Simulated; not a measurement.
## HfSn3O8 and its competing phases

These are results of DFT PBE, scalar-relativistic, plane waves, PAW, not measurements. All cells share a 420 eV cutoff and Γ-centred k meshes spaced at most about 0.3 Å⁻¹ (2π included). No spin polarisation.

Formation energies are uncorrected and refer to the elements' standard structures at the same level (O₂ as a molecule). The references include grey tin.

Temperature and zero-point effects are left out. These runs have no spin–orbit coupling, which can matter for Hf.

The competitors are the elements and 11 reference phases of this chemical system (from databases or known types, among them Hf3Sn, Hf5Sn3, Hf5Sn4, HfO2, HfSn, HfSn2, Sn2O, Sn3O), relaxed at the same level; other known phases may be missing.

The candidate was reached from: Hf and Sn ordered on fluorite sites.

```cif
data_structure
_symmetry_space_group_name_H-M 'Pm-3m'
_symmetry_Int_Tables_number 221
_cell_length_a 5.1349
_cell_length_b 5.1349
_cell_length_c 5.1349
_cell_angle_alpha 90.000
_cell_angle_beta 90.000
_cell_angle_gamma 90.000
_cell_volume 135.39
loop_
_atom_site_label
_atom_site_type_symbol
_atom_site_symmetry_multiplicity
_atom_site_Wyckoff_symbol
_atom_site_fract_x
_atom_site_fract_y
_atom_site_fract_z
_atom_site_occupancy
Hf1 Hf 1 a 0.00000 0.00000 0.00000 1
Sn1 Sn 3 c 0.50000 0.00000 0.50000 1
O1 O 8 g 0.75078 0.24922 0.75078 1
```

The lowest competing mixture at this composition:

```json
{"phase": "HfO2", "space group": "P2_1/c (No. 14)", "source": "Materials Project", "share of atoms": "0.2500", "ΔE_f (eV/atom)": "-3.461"}
{"phase": "SnO2", "space group": "P4_2/mnm (No. 136)", "source": "Materials Project", "share of atoms": "0.7500", "ΔE_f (eV/atom)": "-1.612"}
```

Question: What are the hull's energy here, the candidate's formation energy and its margin?

Answer: The hull lies at -2.074 eV/atom, the weighted sum of the last column. The candidate has -1.839 eV/atom, which is 0.23 eV/atom above it (0.24 eV/atom from unrounded values). The candidate matches no cell in the subsets of the Crystallography Open Database and the Materials Project at hand. A phase this far over the hull is unlikely to be made.
